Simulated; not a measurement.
**zincblende-structured FrI**

Method: PBE, scalar-relativistic; no spin polarisation; PAW, 600 eV, 8×8×8 k-mesh, Gaussian smearing of 0.05 eV. The datasets are the program's generated set soft_2.

```yaml
crystal:
  lattice:
    - [0.00000, 4.45182, 4.45182]
    - [4.45182, 0.00000, 4.45182]
    - [4.45182, 4.45182, 0.00000]
  atoms:
    - { symbol: Fr, position: [0.00000, 0.00000, 0.00000] }
    - { symbol: I, position: [0.25000, 0.25000, 0.25000] }
```

The cell came from substitution into a structure type; whether the compound takes it is for experiment to say.

The cell has space group F-43m (read at 0.01 Å). In it the stress is 0.00, 0.00, 0.00, 0.00, 0.00, 0.00 GPa and the largest force component 0.000 eV/Å. Each change below starts from this cell, without further relaxation. Stress is in GPa, positive in compression, in the order xx, yy, zz, yz, xz, xy; energies are counted from the cell above.

Task: What happens when atom 1 (Fr) is moved by 0.02 Å along y?

Result: The energy changes by 0.2 meV per cell, and the force on it along the shift is -0.0173 eV/Å (−F/u = 0.86 eV/Å²). Stress: 0.00, 0.00, 0.00, 0.00, 0.03, 0.00.
```
atom  Fx (eV/Å)      Fy     Fz
 Fr1      0.000  -0.017  0.000
  I2      0.000   0.017  0.000
```

Task: What happens when atom 2 (I) is moved by 0.20 Å along z?

Result: The energy changes by 17.3 meV per cell, and the force on it along the shift is -0.173 eV/Å (−F/u = 0.86 eV/Å²). Stress: 0.08, 0.08, 0.02, 0.00, 0.00, -0.32. The gap on the mesh goes from 3.42 eV to 3.41 eV.
```
atom  Fx (eV/Å)     Fy      Fz
 Fr1      0.000  0.000   0.173
  I2      0.000  0.000  -0.173
```
In a harmonic crystal the energy would rise by −½F·u = ½ × 0.86 × 0.20² eV = 17.3 meV, which matches.

Task: What stress follows from an engineering strain of -1 % in zz, atoms carried along?

Result: 0.05, 0.05, 0.06, 0.00, 0.00, 0.00 GPa; the energy changes by 0.3 meV per cell.
The change of the stress over the strain gives a clamped-atom stiffness of about 5.6 GPa for this component, a secant value that lies under the elastic constant in tension and over it in compression, by several per cent for each per cent of strain.

Task: A single strain component, atoms carried along, gave the stress 0.00, 0.00, 0.00, 0.00, 0.04, 0.00. Which component, and about how large?

Result: An engineering strain of -1 % in xz; the energy changes by 0.2 meV per cell.

Task: All atoms and the cell are disturbed at random:
```xyz
2
Lattice="-0.0125 4.4067 4.4346 4.3904 -0.0585 4.4807 4.3397 4.4020 -0.0078" Properties=species:S:1:pos:R:3 pbc="T T T"
Fr    0.0040    0.0143    0.0585
I     2.1754    2.1732    2.1684
```
Give the energy change, the stress and the forces.

Result: 12.3 meV per cell; stress 0.16, 0.16, 0.14, 0.07, 0.03, 0.27 GPa.
```
atom  Fx (eV/Å)      Fy      Fz
 Fr1     -0.037  -0.022  -0.141
  I2      0.036   0.022   0.141
```

Task: All atoms and the cell are disturbed at random:
```
CELL_PARAMETERS angstrom
-0.04891 4.49461 4.41508
4.43124 -0.01604 4.38221
4.47219 4.50270 -0.05699
ATOMIC_POSITIONS crystal
Fr 0.99910 0.01937 0.98090
I 0.25090 0.23063 0.26910
```
Give the energy change, the stress and the forces.

Result: 20.3 meV per cell; stress 0.02, -0.02, -0.01, -0.04, -0.18, 0.24 GPa. The gap on the mesh goes from 3.42 eV to 3.40 eV.
```tsv
atom	Fx (eV/Å)	Fy	Fz
Fr1	0.042	0.119	-0.136
I2	-0.042	-0.119	0.136
```

Kohn–Sham gaps of semilocal functionals lie under measured ones, often by a third or more. Spin–orbit coupling, which matters for such heavy elements, is left out.

Time and hardware: 7 timed runs behind this (PBE single point; inputs of 2 atoms) needed 23 s to 1.7 min of wall time each (median 49 s), on 2 threads (processor not recorded). The program was a development build.
